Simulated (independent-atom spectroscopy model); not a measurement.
Electron backscattering and penetration of CeAsO₄

Material: CeAsO₄, density 5.512 g/cm³ (from a DFT-relaxed cell). Monte Carlo simulation with 6000 electron tracks, free-atom Dirac elastic cross sections and the Joy-Luo stopping power; no straggling, secondaries or channelling.

Input settings:

```yaml
task: "sem"
elements: ["Ce", "As", "O"]
counts: [1, 1, 4]
density: 5.512   # g/cm^3
beam_energy: [2, 7, 20]   # keV
tilt: 60   # deg
```

Beam tilt 60° from the normal.

```
beam (keV)  backscatter coefficient  mean exit energy / beam energy  depth holding 99 % of tracks (nm)  median deposition depth (nm)  radius holding 90 % of exits (nm)
         2                     0.47                            0.71                                 42                           9.2                                 27
         7                     0.50                            0.77                                270                            70                                170
        20                     0.52                            0.79                               1500                           390                                940
```

Run: 0.86 s of CPU time on 1 thread of Intel(R) Xeon(R) Processor @ 2.60GHz (shared host), peak memory 0.87 GiB.
